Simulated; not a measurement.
The relaxed structure here is a generated cell of NiO: the first start was made by placing the elements on the sites of a structure type, and the end was not matched to a known phase here, so it may be hypothetical. Known forms of NiO include space group No. 225.

The end point of a relaxation of NiO. These are PBEsol (plane waves to 420 eV, PAW, scalar-relativistic) values and carry that method's errors.

```cif
data_Ni2O2
_chemical_formula_sum 'Ni2 O2'
_space_group_name_H-M_alt 'P 1'
_space_group_IT_number 1
_cell_length_a 3.68316
_cell_length_b 3.68316
_cell_length_c 2.99158
_cell_angle_alpha 90.000
_cell_angle_beta 90.000
_cell_angle_gamma 90.000
loop_
_space_group_symop_operation_xyz
  'x, y, z'
loop_
_atom_site_label
_atom_site_type_symbol
_atom_site_fract_x
_atom_site_fract_y
_atom_site_fract_z
_atom_site_occupancy
Ni1 Ni 0.50000 0.00000 0.13027 1
Ni2 Ni 0.00000 0.50000 0.86973 1
O1 O 0.00000 0.00000 0.00000 1
O2 O 0.50000 0.50000 0.00000 1
```

Task: Find the space group and the Wyckoff positions (tolerance 0.01 Å).

Result: Space group P4/nmm, origin choice 1 (No. 129); a = 3.683 Å, b = 3.683 Å, c = 2.992 Å, α = 90.00°, β = 90.00°, γ = 90.00°

```tsv
atom	site	symmetry	x	y	z
Ni	2c	4mm	0.5000	0.0000	0.1303
O	2a	-4m2	0.0000	0.0000	0.0000
```

Task: Give the shortest distances between elements (the closest pairs, up to four, under 3.6 Å).

Result: Ni–O 1.88 Å; O–O 2.60 Å; Ni–Ni 2.72 Å.

```json
{
  "volume_per_atom": "10.15 Å³",
  "band_gap": "zero (metallic)",
  "Density of states at the Fermi level": "about 0.80 states/eV/atom (0.05 eV Fermi–Dirac broadening, 13×13×16 k-mesh)",
  "magnetic_moment": "zero (the starting moments vanished)"
}
```

No spin polarisation in the result: the starting moments vanished. A magnetic state may lie lower. Real NiO is an antiferromagnetic insulator. The d or f electrons are treated with no Hubbard U. A magnetic insulating state can be missed without it.

The run could not lose the symmetry of its start, so the end can be a saddle point.
